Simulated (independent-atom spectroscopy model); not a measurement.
## TiSi: calculated X-ray and electron spectroscopy data

Density 4.321 g/cm³ (from a cell in the Crystallography Open Database); formula mass 76.0 g/mol; mass fractions Ti 63.0 %, Si 37.0 %.

**Electron-excited X-ray lines.** Line intensities are computed for a thin foil, without absorption or detector efficiency. Only a fixed set of main lines is modelled (Kα, Kβ; from Sc Lℓ, Lη, Lα, Lβ1-4,6,15, Lγ1-3; from Gd Mα and Mβ, which are rough), and Siegbahn partners within 80 eV are merged at their weighted mean. Lines under 0.5 % are left out.

Conditions: 80 keV beam, spectrum up to 20 keV.

```tsv
energy (keV)	assignment	relative intensity
0.395	Ti Lℓ	10.4
0.401	Ti Lη	3.7
0.452	Ti Lα1,2	25.3
0.458	Ti Lβ1	9.4
0.529	Ti Lβ3,4	3.5
1.740	Si Kα1,2	90.5
1.836	Si Kβ1,3	2.5
4.509	Ti Kα1,2	100.0
4.932	Ti Kβ1,3	13.0
```

**X-ray optical constants.** Calculated from Henke scattering factors for independent atoms, n = 1 − δ + iβ; rough below about 100 eV and near edges. The attenuation length counts photoabsorption alone, and no critical angle is given where β exceeds 0.3 δ.

```
hν (eV)          δ          β  attenuation length (μm)  critical angle (°)
    140  1.588e-02  1.521e-02                   0.0463                   –
    277  7.007e-03  2.981e-03                    0.119                   –
    650  1.717e-03  7.835e-04                    0.194                   –
 1486.7  3.621e-04  4.434e-05                     1.50                1.54
   1740  2.542e-04  2.499e-05                     2.27                1.29
   2120  1.801e-04  2.847e-05                     1.63                1.09
 4510.8  3.960e-05  1.758e-06                     12.4               0.510
 6403.8  2.072e-05  1.864e-06                     8.27               0.369
 6930.3  1.782e-05  1.394e-06                     10.2               0.342
  20200  2.101e-06  2.279e-08                      214               0.117
```

The total electron density is 1.23 per Å³.

**X-ray fluorescence.** Simulated primary fluorescence of a thick homogeneous sample (Sherman equation, xraylib cascade cross sections); no secondary enhancement or detector response. Only a fixed set of main lines is modelled (Kα, Kβ; from Sc Lℓ, Lη, Lα, Lβ1-4,6,15, Lγ1-3; from Gd Mα and Mβ, which are rough), and Siegbahn partners within 80 eV are merged at their weighted mean. Lines under 1 keV or 0.3 % are left out.

Conditions: 17.479 keV photons, incidence 45°, take-off 45° from the surface.

```
energy (keV)  assignment  relative intensity  depth (μm)
       1.740    Si Kα1,2                0.80         1.6
       4.509    Ti Kα1,2               100.0         7.9
       4.932    Ti Kβ1,3                16.3         9.9
```

The depth is the 1/e sampling depth of each line in this geometry.

**Photoelectron survey.** Peak areas are calculated for a homogeneous solid (computed cross sections, dipole angular factors, TPP-2M paths, tabulated binding energies of the elements, no chemical shifts). The TPP-2M gap parameter is set to 0, which shortens the paths if the solid is an insulator. At this photon energy non-dipole terms are ignored and TPP-2M is extrapolated. Listed are full shells bound by more than 14 eV, with kinetic energy above 150 eV and area above 1 % of the strongest (a doublet is listed only if both partners pass the cuts on binding and kinetic energy, and then whole if its stronger partner passes 1 %); Auger lines and the 2s levels of N, O and F are left out, and shallow levels are bands in real solids.

Conditions: photon energy 9251.7 eV, 90° between source and analyser.

| binding energy (eV) | assignment | relative intensity |
| --- | --- | --- |
| 58.7 | Ti 3s | 1.8 |
| 149.7 | Si 2s | 2.2 |
| 453.8 | Ti 2p3/2 | 2.7 |
| 460.2 | Ti 2p1/2 | 1.4 |
| 560.9 | Ti 2s | 12.9 |
| 1839.0 | Si 1s | 29.3 |
| 4966.0 | Ti 1s | 100.0 |
